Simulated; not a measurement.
## A decomposition energy, worked out: TaAl3N4

The calculation used DFT PBE, scalar-relativistic, plane waves, PAW. Settings: cutoff 420 eV, Γ-centred meshes spaced at most about 0.3 Å⁻¹, and about 0.25 Å⁻¹ or finer for metals (2π included), Gaussian smearing. No spin polarisation.

The zero of energy is the elements' standard structures at the same level (N₂ as a molecule); no fitted shifts are applied.

Temperature and zero-point effects are left out. Spin–orbit coupling, which can matter for Ta, is left out.

A trial structure of TaAl3N4 (reached from: Ta and Al ordered on rock salt sites; relaxed: space group Pm-3m (No. 221), a = 4.218 Å) has a formation energy of -0.834 eV/atom. At its composition the lowest mixture among the elements and 10 reference phases computed alike (others may be missing) consists of these:

| phase | source | ΔE_f (eV/atom) |
| --- | --- | --- |
| AlN (P6_3mc) | COD | -1.368 |
| TaN (P-62m) | Materials Project | -1.164 |

Question: Write the balanced decomposition and find its energy per atom, per formula unit and per mole of formula units.

Answer: Balancing Ta, Al and N gives TaAl3N4 → 3 AlN + TaN. The left side holds 8 atoms, and the products take 6/8 (AlN) and 2/8 (TaN) of them. The mixture therefore lies at 6/8 × (-1.368) + 2/8 × (-1.164) = -1.317 eV/atom. The reaction energy is -1.317 − (-0.834) = -0.483 eV/atom. Times 8 atoms that is -3.864 eV per TaAl3N4, and times 96.485 it is -373 kJ per mole of TaAl3N4. Decomposition is downhill, so the trial structure is unstable against this mixture.
